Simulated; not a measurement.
GeH2, single run

Launch command:

```bash
dft run input.yaml --threads 1 --pin off --max-ram 2560MiB --backend cpu --events-out ev --progress --plain --runs-dir out
```

input.yaml:

```yaml
crystal:
  lattice:
    - [3.011784, 0.0, 0.0]
    - [0.0, 3.011784, 0.0]
    - [0.0, 0.0, 6.168541]
  atoms:
    - { symbol: H, position: [0.0, 0.5, 0.33] }
    - { symbol: H, position: [0.5, 0.0, 0.67] }
    - { symbol: H, position: [0.0, 0.0, 0.0] }
    - { symbol: H, position: [0.5, 0.5, 0.0] }
    - { symbol: Ge, position: [0.0, 0.5, 0.735] }
    - { symbol: Ge, position: [0.5, 0.0, 0.265] }
  symmetry: { tolerance: 0.0003 }
kpoints:
  mp_grid: { grid: [6, 6, 3], shift: [0, 0, 0] }
magnetization:
  spin_polarized: [1, 2]
scf:
  occupations: { method: fermi_dirac }
  max_iter: 100
hamiltonian:
  pseudopotentials: { kind: paw }
  xc: r2scan
basis:
  ecutwfc: 500
output:
  forces: true
  stress: true
  eigenvalues: true
```

Origin of the cell: a known structure type with other elements, at an estimated volume, so it need not be a known compound.

Output:

```
Error: YAML parse error: error: line 17 column 19: expected string scalar
  --> <input>:17:19
   |
15 |   mp_grid: { grid: [6, 6, 3], shift: [0, 0, 0] }
16 | magnetization:
17 |   spin_polarized: [1, 2]
   |                   ^ expected string scalar
18 | scf:
19 |   occupations: { method: fermi_dirac }
   |
```

Q: What is wrong with this input?

A: It holds a value of the wrong type: `magnetization.spin_polarized` typed as [1, 2]. The program refused the input.

Timing: the run behind this (6 atoms in its input) lasted 0.03 s of wall time on one thread (processor not recorded). The program was a development build.
